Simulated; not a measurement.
Trial structure of ZrS, not yet relaxed:

```cif
data_structure
_symmetry_space_group_name_H-M 'P3_221'
_symmetry_Int_Tables_number 154
_cell_length_a 4.6163
_cell_length_b 4.6163
_cell_length_c 6.6670
_cell_angle_alpha 90.000
_cell_angle_beta 90.000
_cell_angle_gamma 120.000
_cell_volume 123.04
loop_
_atom_site_label
_atom_site_type_symbol
_atom_site_symmetry_multiplicity
_atom_site_Wyckoff_symbol
_atom_site_fract_x
_atom_site_fract_y
_atom_site_fract_z
_atom_site_occupancy
Zr1 Zr 3 b 0.84938 0.00000 0.16667 1
S1 S 3 a 0.69254 0.00000 0.66667 1
```

Method: DFT PBE, scalar-relativistic, plane waves, PAW. Plane waves to 420 eV, a k mesh through Γ of 6×6×4 on the computed 6-atom cell and Gaussian smearing (0.10 eV); no spin polarisation.

Formation energies are uncorrected and refer to the elements' standard structures at the same level.

Q: How far from equilibrium is it?

A: The pressure is 34.0 GPa (the mean over three directions, positive in compression), the largest force is 8.53 eV/Å, and the energy is +0.28 eV/atom against the elements. The shortest distance is 2.17 Å.

Q: Is it a good guess?

A: A poor one: relaxing gains about 1.7 eV/atom (the start's value is from the coarse mesh, so the gain is rough) in 17 ionic steps and ends at −1.39 eV/atom on the finer mesh. The symmetry goes from P3_221 (No. 154) to Fm-3m (No. 225), and the primitive cell from 6 to 2 atoms. The end has the rock salt type. The volume per atom shrinks by 12.9 %, from 20.5 to 17.9 Å³. The shortest distance goes from 2.17 Å (Zr–S) to 2.61 Å (Zr–S). Conventional cell: a = 5.228 Å. Zr is surrounded by 6 S at 2.61 Å; S is surrounded by 6 Zr at 2.61 Å.

The last run used an 18×18×18 mesh for its 2-atom cell and Gaussian smearing of 0.10 eV. The reference form of S is held partly by dispersion forces, which this level lacks. The relaxation can't lower the symmetry of the start, and the grade says only how near the guess is to its own end. A later test with randomly moved atoms led to a structure 87 meV/atom lower, so this end is a saddle point or a shallow minimum.

Wall time of the runs with 2 to 6 atoms in the input, where recorded: PBE single point (2 runs), 2.4 to 8.8 s each; PBE cell relaxation (2 runs), 25 s to 2.1 min each. They ran on one thread of Arm Neoverse V2. Launch command: `dft run input.yaml --threads 1 --pin off --max-ram 2560MiB --backend cpu --events-out ev --progress --plain --runs-dir out`. The times give a sense of scale, and aren't a controlled comparison. The hosts were shared with other jobs. The program was a development build.
